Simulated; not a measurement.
An input:

Input:
```yaml
crystal:
  lattice:
    - [0.0, 3.6406071599, 3.6406071599]
    - [3.6406071599, 0.0, 3.6406071599]
    - [3.6406071599, 3.6406071599, 0.0]
  atoms:
    - { symbol: Cs, position: [0.0, 0.0, 0.0] }
kpoints:
  mp_grid: { grid: [10, 10, 10] }
basis: { xc_grid: 2 }
hamiltonian:
  xc: lda
  pseudopotentials: { kind: paw }
scf:
  occupations: { method: gaussian, width: 0.1 }
relax:
  f_tol: 0.01
  max_steps: 60
  cell: { stress_tol: 0.004 }
output: { eigenvalues: true }
```

Problem. How many symmetry operations and irreducible k-points will the run report?

Solution. 48 operations, 47 of 1000 k-points.

Problem. With a cutoff of 420 eV, how many plane waves at Γ?

Solution. 1917.

It took about 12 core-seconds (a rough figure) on shared server cores.

Space group Fm-3m (fcc (Cu type)). The first step of the workflow began from a Materials Project structure, measured or hypothetical; the Crystallography Open Database files this formula in space group No. 225, but the cells were not matched. It is not the phase usual at ambient conditions (space group No. 229). The cell was relaxed with LDA under the symmetry of its start; whether a distortion lowers the energy is not shown. Scalar-relativistic: spin–orbit coupling is off unless named, which matters more the heavier the elements.

Potentials: the later of the program's two PAW sets.

The program is a plane-wave DFT code.
